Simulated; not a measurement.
Theory: DFT PBE, scalar-relativistic, plane waves, PAW. All cells share a 420 eV cutoff and Γ-centred k meshes spaced at most about 0.3 Å⁻¹ (about 0.25 or finer for metals, 2π included). No spin polarisation.

Temperature and zero-point effects are left out.

**Question.** Order these relaxed structures of Si2N3 by energy, lowest first, with the energy over the lowest of them.
A.

```xyz
5
Lattice="2.8325 0.0000 0.0000 -1.4162 2.4530 0.0000 0.0000 0.0000 6.5732" Properties=species:S:1:pos:R:3 pbc="T T T"
Si    0.0000    1.6353    1.3397
Si    1.4162    0.8177    5.2335
N     0.0000    0.0000    0.0000
N     0.0000    1.6353    4.5447
N     1.4162    0.8177    2.0286
```

B.

```xyz
10
Lattice="5.2747 0.0000 0.0000 -2.6374 4.5681 0.0000 0.0000 0.0000 5.0584" Properties=species:S:1:pos:R:3 pbc="T T T"
Si    0.0000    3.0454    1.2646
Si    2.6374    1.5227    3.7938
Si    0.0000    0.0000    0.0000
Si    0.0000    0.0000    2.5292
N    -1.4349    3.8738    1.2646
N     4.0723    0.6942    3.7938
N     0.0000    1.3884    1.2646
N     2.6374    3.1796    3.7938
N     1.4349    3.8738    1.2646
N     1.2024    0.6942    3.7938
```

C.

```xyz
5
Lattice="1.4162 0.8177 6.8365 -1.4162 0.8177 6.8365 0.0000 -1.6353 6.8365" Properties=species:S:1:pos:R:3 pbc="T T T"
Si    0.0000    0.0000    8.1771
Si    0.0000    0.0000   12.3324
N     0.0000    0.0000    0.0000
N     0.0000    0.0000    4.8096
N     0.0000    0.0000   15.7000
```

**Answer.** A (0 meV/atom), C (12 meV/atom), B (63 meV/atom). Forms: A P-3m1; C R-3m; B P6_3/mmc. Counting N atoms around Si (those within 1.25 times the shortest such distance or 1.15 times the sum of covalent radii; a plus sign parts nearer from farther groups; a slash parts the counts of unlike sites): A has Si 3+3; C has Si 3+3; B has Si 3/6. B holds Si–Si chains (shortest 2.53 Å) (bonds between like non-metal atoms; other contacts aren't counted). All come from invented guesses. The lowest form computed isn't among them: it has space group P1 (No. 1), 10.8 Å³/atom and lies 0.46 eV/atom below the best shown.

The k mesh leaves some 4 meV/atom of noise in the energy of each metallic cell. No dispersion correction is applied, so the spacing and binding between layers, chains or molecules are poorly described (P-3m1, R-3m), and this can change margins and order among such cells. In P-3m1, R-3m an odd number of electrons in the primitive cell allows no gap without spin; a larger cell or a magnetic state could open one. A magnetic state wasn't ruled out in cells without spin, among them P-3m1, R-3m, P6_3/mmc. Cells relaxed within their symmetry can be saddle points. Some candidate types were left out of the draw beforehand, so a known form may be missing.
